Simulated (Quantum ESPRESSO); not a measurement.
How field gradients follow strain in K(BH)3 (Fm-3m)

```
KB3H3
1.0
    0.00000     4.44993     4.44993
    4.44993     0.00000     4.44993
    4.44993     4.44993     0.00000
K B H
2 6 6
Direct
  0.25000   0.25000   0.25000
  0.75000   0.75000   0.75000
  0.86258   0.13742   0.86258
  0.13742   0.86258   0.13742
  0.86258   0.13742   0.13742
  0.13742   0.86258   0.86258
  0.86258   0.86258   0.13742
  0.13742   0.13742   0.86258
  0.72698   0.72698   0.27302
  0.27302   0.27302   0.72698
  0.27302   0.72698   0.72698
  0.72698   0.27302   0.27302
  0.72698   0.27302   0.72698
  0.27302   0.72698   0.27302
```
The cell was made here from a computed Materials Project entry: atoms relaxed in the unchanged cell (PBE without dispersion, pw.x of a modified build of Quantum ESPRESSO, symmetry kept). The parent is K(BH)3 in Fm-3m; whether this form has been observed was not checked. Stability against distortions was not tested.

The last row's change in full: strained by +2 % along the cube axis and by -1 % across it, atoms relaxed (PBE, pw.x of Quantum ESPRESSO); the other rows go along the same path.

Method: field gradients by PBE PAW (JTH datasets; density from pw.x of Quantum ESPRESSO, gradients reconstructed from it by a script), 30 Ha, k-mesh 5×5×5 through Γ. Values are those of the named site's first atom. Cores are frozen. Against all-electron runs on small test molecules, this scheme's |Vzz| missed by +10 % on K, +19 % on B, −3 to +1 % on H. The structure is static (0 K, no zero-point motion).

```tsv
axial strain (%)	Vzz K (a.u.)	Vzz B2 (a.u.)
-2	0.018	-0.091
-1	0.009	-0.089
0	0.000	-0.087
+1	-0.008	-0.085
+2	-0.017	-0.083
```

As single numbers, gradients under 0.02 a.u. lie near what cutoff and mesh leave (some 0.003 a.u. in our sweeps); these rows share cutoff and mesh counts, so their differences are steadier.
